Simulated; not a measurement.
# Predicting decay constant k from gap

Computed values for 6 crystals follow; one value of decay constant k is withheld.

Levels of theory (unnamed code with an older set of its potentials): gap, decay constant k: r²SCAN, complex band structure, on cells taken as filed or relaxed beforehand.

No claim is made that these are known or stable phases: SiO2 (I-43m, cI36). Cells under pressure at the level used (negative: too large): sapphire −7 GPa. Spin–orbit coupling is left out unless named; no shift is given for BaSnO3, LiTaO3.

| crystal | gap on the mesh (eV) | k at mid-gap (1/Å) |
|---|---|---|
| SiO2 (I-43m, cI36) | 6.32 | 0.593 |
| sapphire (α-Al2O3) | 6.76 | 0.394 |
| BaSnO3 (cubic perovskite) | 1.47 | 0.159 |
| α-quartz SiO2 | 6.60 | 0.503 |
| BeO (wurtzite) | 8.51 | 0.497 |
| LiTaO3 (R3c) | 4.36 | (withheld) |

Q: Fit ln(decay constant k) = c + k × ln(gap) by least squares to the 5 complete rows, with the units of the table, and predict the withheld value.

A: Logarithms (x, y): SiO2 (I-43m, cI36) (1.844, −0.523); sapphire (1.911, −0.931); BaSnO3 (0.385, −1.839); α-quartz SiO2 (1.887, −0.687); BeO (2.141, −0.699). Means: x̄ = 1.634, ȳ = −0.936. Sums of products about the means: Sxx = 2.002, Sxy = 1.399. Slope k = 1.399/2.002 = 0.699; intercept c = −0.936 − (0.699) × 1.634 = −2.078; r² = 0.89. For LiTaO3, x = 1.472, so y = −2.078 + (0.699) × 1.472 = −1.049 and decay constant k = e^(−1.049) = 0.350 1/Å.

Against the calculation: The calculation gives 0.415 1/Å, a factor of 1.19 above the estimate. The fitted rows scatter by a factor of 1.23 (standard error of the fit), so this miss is within the scatter, in the logarithm; the row farthest from the line is SiO2 (I-43m, cI36). The usual reason for the trend: in a two-band picture k at mid-gap grows as the square root of gap times mass. The line is a summary of these rows, no law.

k is the slowest decay at mid-gap among the planes computed for each crystal, and the gap is the functional's own. Where several phases of a formula are at hand, those over 0.1 eV/atom above the lowest were not drawn (by r²SCAN where it compared them, else by the largest value; a layered or molecular lowest phase counts only with a dispersion term); other phases could lie lower still. Crystals of Pb, Bi, Tl or Hg, those whose gap spin–orbit coupling moves by over 0.3 eV, and those of Te, I or Sb with no such test at hand were not drawn. The rows are a sample with a lean to familiar crystals, kept because the fitted rows follow a line with r² over 0.75 in the expected sense, which many samples do not; the withheld row is never an end of the range. Limits of the draw: gap over 1 eV, no layered crystals, primitive or conventional cells alone; no unfamiliar magnets, and cubic perovskites only if shown or known to be stable. As a rule kept out of such tables: 4f compounds, open-shell compounds run without a Hubbard term, cells found unstable in the tests at hand, cells close to a higher symmetry, and runs set to a pressure or over 12 % in volume from the crystal's fullest run.
